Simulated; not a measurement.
Input:

Ti3AlC2:
Space group P6₃/mmc (No. 194); a = b = 3.051 Å, c = 18.496 Å, α = β = 90.00°, γ = 120.00°

| atom | site | symmetry | x | y | z |
|---|---|---|---|---|---|
| Ti | 4f | 3m. | 0.6667 | 0.3333 | 0.1269 |
| Ti | 2a | -3m. | 0.0000 | 0.0000 | 0.0000 |
| Al | 2b | -6m2 | 0.0000 | 0.0000 | 0.2500 |
| C | 4f | 3m. | 0.3333 | 0.6667 | 0.0692 |

This is the PBEsol-relaxed structure.

Q: All from plane-wave PAW PBEsol, unless another level is named. Give the electronic character.

A: metallic (no gap).

Q: Next, the density of states at the Fermi level?

A: 0.30 states/eV per atom (mean over ±0.08 eV).

Q: Predict the formation energy from the elements (no fitted shifts).

A: -0.83 eV/atom.

Space group P6_3/mmc. The workflow started from a Materials Project entry (that database holds measured and hypothetical structures alike); the Crystallography Open Database files this formula in space group No. 194, but the cells were not matched. Whether it is the stable phase at ambient conditions was not checked. Symmetry was held in the PBEsol relaxation; whether a distortion lowers the energy is not shown. No spin polarisation was allowed. The references are the lowest solids computed at this level, not always the standard phases.

Potentials: the earlier of the program's two PAW sets. The files were generated under PBE; for other functionals the program regenerates the frozen cores, and for LDA and PBEsol the local potential too.
